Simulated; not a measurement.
**Calculated 209Bi NMR of the central transition for Bi2S3**

Cell: a structure deposited in the COD (listed for 7.2 GPa), ions relaxed with PBE at fixed cell.

Space group Pnma (No. 62); a = 10.7010, b = 3.8655, c = 10.5650 Å.

```csv
site,Wyckoff,site symmetry,x,y,z
Bi1,4c,.m.,0.9926,0.2500,0.6773
Bi5,4c,.m.,0.3225,0.2500,0.4718
S9,4c,.m.,0.0516,0.2500,0.1287
S13,4c,.m.,0.3751,0.2500,0.0590
S17,4c,.m.,0.2231,0.2500,0.7968
```

One atom of each set is listed.

Method: Kohn–Sham DFT, r2SCAN, plane waves and PAW, scalar-relativistic, 500 eV cutoff, Γ-centred 3×7×3 k-points, Fermi–Dirac smearing 0.02 eV.

209Bi has I = 9/2 and Q = -516.0 mb (Pyykkö 2018); at 21.1 T its Larmor frequency is ν₀ = 146.9 MHz (from the bare nuclear moment; shielding lowers the observed one by a per cent or two). Only the quadrupole interaction is simulated: positions count from each site's isotropic chemical shift, and shift anisotropy, dipolar and J coupling are left out.

(1) Give C_Q, η, the quadrupolar product P_Q = |C_Q|(1 + η²/3)^½, the second-order isotropic shift and the breadth of the pattern (static powder) for each Bi site.

Results:

(1) 

```csv
site,first shell,C_Q (MHz),η,P_Q (MHz),δ_QIS (ppm),breadth (kHz)
Bi1,7 S at 2.70–2.90 Å,42.3,0.12,42.3,-115,96.9
Bi5,7 S at 2.67–3.01 Å,137,0.19,138,-1221,1077
```

δ_QIS = −(ν_Q²/30ν₀²)[I(I+1) − 3/4](1 + η²/3) × 10⁶ ppm with ν_Q = 3|C_Q|/[2I(2I−1)]; it falls as 1/B₀² in ppm, and the breadth as 1/B₀ in kHz.

At this cell the r2SCAN pressure is 9 GPa, so with r2SCAN the cell would grow if it were relaxed. Spin–orbit coupling is left out, which by the program's warning shifts gradients at and beside heavy atoms such as Bi by some per cent, and by up to a factor of two. Newer work puts Q(²⁰⁹Bi) near −420 mb, which would lower these couplings by about a fifth.

Cost: the run behind this (20 atoms in its input) took 66 s on 2 threads of Arm Neoverse V2, with a peak memory of 2.1 GiB. Launch command: `dft run input.yaml --threads 2 --pin off --max-ram 5120MiB --backend cpu --events-out ev --progress --plain --runs-dir out`. The host was shared, and the program was a development build.
